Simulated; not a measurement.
Hf₂NO₂:
```xyz
5
Lattice="3.1774 0.0000 0.0000 -1.5887 2.7517 0.0000 0.0000 0.0000 36.0000" Properties=species:S:1:pos:R:3 pbc="T T F"
O      0.0000     1.8345    15.6110
Hf     1.5887     0.9172    16.5978
N      0.0000     0.0000    17.8302
Hf     0.0000     1.8345    19.3613
O      0.0000     0.0000    20.3890
```
The run is spin-polarised, in the one order tried: ferromagnetic.
Free-standing layer in the xy plane with vacuum along z and no interaction between images.

Relaxed with r²SCAN+D4.

### Question
All from r²SCAN+D4 (plane waves, PAW), unless another level is named. Give the net moment.

### Answer
0.14 μB per atom.

### Question
Give the Bader charges.

### Answer
O -1.34 to -1.29, Hf +2.12 to +2.47, N -1.95 e.

Space group P3m1 (M2XT2 MXene (mixed sites)-type). The layer was typed in or built on a layer type; whether it exists free-standing was not checked. The r²SCAN+D4 relaxation kept the symmetry of its start; its stability against distortions is not shown here. The final state is ferromagnetic, the only order run, not a proven ground state. Other orbital occupations within this spin state were not tried. No Hubbard U is applied. Spin–orbit coupling is left out wherever it is not named.

Potentials: the later of the program's two PAW sets.
